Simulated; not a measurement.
Single sheet of SnS (a trial structure of the puckered type):

```
Sn S
1.0
     4.38222    0.00000    0.00000
     0.00000    4.05188    0.00000
     0.00000    0.00000   30.00000
Sn S
2 2
Direct
  0.07910 0.25000 0.54911
  0.57910 0.75000 0.45089
  0.48090 0.75000 0.53621
  0.98090 0.25000 0.46379
```

These are results of DFT PBE+D3(BJ), scalar-relativistic, plane waves, PAW, not measurements. Plane waves to 420 eV, a k mesh through Γ of 6×8×1 on the computed 8-atom cell and Gaussian smearing (0.02 eV); no spin polarisation. The sheet is isolated along c (Coulomb cut-off).

Two copies are stacked at this cell; shifts count in fractions of a and b, turns are about the origin, and heights relax. Binding counts from two free sheets, negative where bound; one atom of each layer keeps its place in the plane.

Problem. Order the stackings from most to least strongly bound.
A. Upper layer turned by 180 degrees and shifted by (0.5, 0.5)
B. Upper layer turned by 180 degrees and shifted by (0.5, 0)
C. Upper layer turned by 180 degrees and shifted by (0, 0.5)
D. Upper layer turned by 180 degrees and shifted by (0, 0)
E. Upper layer shifted by (0, 0.5)
F. Upper layer shifted by (0, 0)
G. Upper layer shifted by (0.5, 0.5)
H. Upper layer shifted by (0.5, 0)

Solution. A (-31.9 meV/Å²), E (-30.5 meV/Å²), H (-27.0 meV/Å²), D (-25.2 meV/Å²), F (-20.0 meV/Å²), C (-17.8 meV/Å²), B (-15.8 meV/Å²), G (-14.2 meV/Å²).

An atom lies near a switch of its D3 coefficient C6 between reference coordination numbers, so the dispersion energy changes steeply there and can make or shift the minimum.

Wall times, where recorded: PBE+D3(BJ) cell relaxation (4 atoms), 25 s on one thread of AMD EPYC 9R45 (Zen 5); PBE+D3(BJ) relaxation (8 runs, 8 atoms), 1.9 to 3.4 min each on 2 threads of Intel Xeon 6975P-C (Granite Rapids). Launch command of the longest: `dft run input.yaml --threads 2 --pin off --max-ram 5120MiB --backend cpu --events-out ev --progress --plain --runs-dir out`. The times give a sense of scale, and aren't a controlled comparison. The hosts were shared, and the program was a development build.
